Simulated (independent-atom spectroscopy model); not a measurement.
## MgCr₃Fe₂O₈: calculated X-ray and electron spectroscopy data

Density 4.471 g/cm³ (from a DFT-relaxed cell); formula mass 420 g/mol; mass fractions Mg 5.8 %, Cr 37.1 %, Fe 26.6 %, O 30.5 %.

**Electron-excited X-ray lines.** Calculated thin-foil intensities (RBEB ionisation, xraylib yields and rates) for an ideal detector. Only a fixed set of main lines is modelled (Kα, Kβ; from Sc Lℓ, Lη, Lα, Lβ1-4,6,15, Lγ1-3; from Gd Mα and Mβ, which are rough), and Siegbahn partners within 80 eV are merged at their weighted mean. Lines under 0.5 % are left out.

Conditions: 80 keV beam, spectrum up to 20 keV.

```
energy (keV)  assignment  relative intensity
       0.500       Cr Lℓ                 6.1
       0.510       Cr Lη                 1.8
       0.525     O Kα1,2               100.0
       0.572    Cr Lα1,2                38.6
       0.581      Cr Lβ1                12.1
       0.615       Fe Lℓ                 3.8
       0.628       Fe Lη                 1.0
       0.652    Cr Lβ3,4                 2.7
       0.705    Fe Lα1,2                35.9
       0.718      Fe Lβ1                10.3
       0.792    Fe Lβ3,4                 2.0
       1.254    Mg Kα1,2                18.1
       5.412    Cr Kα1,2                64.8
       5.947    Cr Kβ1,3                 8.3
       6.400    Fe Kα1,2                41.1
       7.058    Fe Kβ1,3                 5.5
```

**Photoelectron survey.** Simulated without chemical shifts from Dirac-Slater cross sections, dipole angular factors and TPP-2M paths; analyser transmission is flat. The TPP-2M gap parameter is set to 0, which shortens the paths if the solid is an insulator. Listed are full shells bound by more than 14 eV, with kinetic energy above 150 eV and area above 1 % of the strongest (a doublet is listed only if both partners pass the cuts on binding and kinetic energy, and then whole if its stronger partner passes 1 %); Auger lines and the 2s levels of N, O and F are left out, and shallow levels are bands in real solids.

Conditions: photon energy 1486.7 eV, 54.7° between source and analyser.

| binding energy (eV) | assignment | relative intensity |
| --- | --- | --- |
| 42.2 | Cr 3p | 20.6 |
| 49.3 | Mg 2p | 1.9 |
| 52.7 | Fe 3p | 19.3 |
| 74.1 | Cr 3s | 10.4 |
| 88.6 | Mg 2s | 3.3 |
| 91.3 | Fe 3s | 8.5 |
| 532.0 | O 1s | 100.0 |
| 574.1 | Cr 2p3/2 | 94.6 |
| 583.8 | Cr 2p1/2 | 48.6 |
| 696.0 | Cr 2s | 44.6 |
| 706.8 | Fe 2p3/2 | 77.4 |
| 719.9 | Fe 2p1/2 | 39.6 |
| 844.6 | Fe 2s | 29.4 |
| 1303.0 | Mg 1s | 16.9 |
